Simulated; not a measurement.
An input:

Input:
```yaml
crystal:
  lattice:
    - [4.8228937798, 0.0, 0.0]
    - [0.0, 4.8228937798, 0.0]
    - [0.0, 0.0, 29.0]
  periodic: [true, true, false]
  atoms:
    - { symbol: P, position: [0.7612364026, 0.5, 0.5238891964] }
    - { symbol: P, position: [0.2387635974, 0.5, 0.5238891964] }
    - { symbol: P, position: [0.5, 0.7612364026, 0.4761108036] }
    - { symbol: P, position: [0.5, 0.2387635974, 0.4761108036] }
kpoints:
  mp_grid: { grid: [8, 8, 1] }
hamiltonian:
  xc: r2scan
  dispersion: d4
  pseudopotentials: { kind: paw }
scf:
  occupations: { method: gaussian, width: 0.01 }
relax:
  f_tol: 0.002
  max_steps: 80
  cell: { stress_2d_tol: 0.01 }
output:
  eigenvalues: true
```

Task: How many symmetry operations and irreducible k-points will the run report?

Result: 8 operations, 15 of 64 k-points.

Task: With a cutoff of 500 eV, how many plane waves at Γ?

Result: 17201.

It took roughly 4 core-minutes on shared server cores.

Space group P-4m2. The layer was typed in or built on a layer type; whether it exists free-standing was not checked. Symmetry was held in the r²SCAN+D4 relaxation; its stability against distortions is not shown here.

Potentials: the later of the program's two PAW sets.

The program is a plane-wave DFT code.
